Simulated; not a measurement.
The relaxed structure here is a generated cell of ScAl3: the first start was made by a random draw of sites in a space group, and the end was not matched to a known phase here, so it may be hypothetical.

The end point of a relaxation of ScAl3. Space group P-3m1 (No. 164). The numbers are results of r2SCAN (plane waves to 500 eV, PAW, scalar-relativistic), not measurements.

Space group P-3m1 (No. 164); a = 4.5767 Å, b = 4.5767 Å, c = 8.4382 Å, α = 90.00°, β = 90.00°, γ = 120.00°

```csv
atom,site,symmetry,x,y,z
Al,2c,3m.,0.0000,0.0000,0.3296
Al,2d,3m.,0.3333,0.6667,0.0844
Al,2d,3m.,0.6667,0.3333,0.2277
Sc,2d,3m.,0.3333,0.6667,0.4144
```

For ScAl3, the volume per atom is 19.13 Å³. The band gap is no gap (metallic) and the density of states at the Fermi level comes out as about 0.44 states/eV/atom (0.05 eV Fermi–Dirac broadening, 12×12×6 k-mesh). The shortest distances comes out as Al–Al 2.63 Å; Al–Sc 2.74 Å; Sc–Sc 3.01 Å and the k-mesh is 12×12×6.

Band energies at high-symmetry points (eV from the Fermi level; labels of this space group; no spin-orbit coupling), from −5 eV up to 1.7 eV:

```tsv
point	energies
Γ	-2.78 -2.28 -2.28 -1.96 -1.47 -1.47 -0.95 -0.95 -0.47 -0.17 -0.17 0.99
M	-4.49 -2.97 -2.35 -2.30 -1.46 -1.34 -0.23 0.38 0.56 0.68 1.44
K	-3.65 -3.57 -3.57 -0.63 -0.63 0.46 0.70 0.70 1.11 1.48
A	-4.95 -2.31 -2.31 -1.44 -1.44 -0.98 -0.98 -0.79 -0.30 0.15 0.15 0.74 1.47 1.47
L	-4.14 -3.64 -3.01 -2.88 -2.27 -2.17 -1.11 -0.39 0.45 0.57 0.82 1.06 1.52
H	-2.57 -2.57 -2.54 -1.39 -1.33 -1.33 0.74 0.74 0.92
```

The calculation was run without spin polarisation, so magnetic order was not tested.

It was reached from a disturbed copy of a P6/mmm (No. 191) cell, against which it lies -0.49 eV/atom.
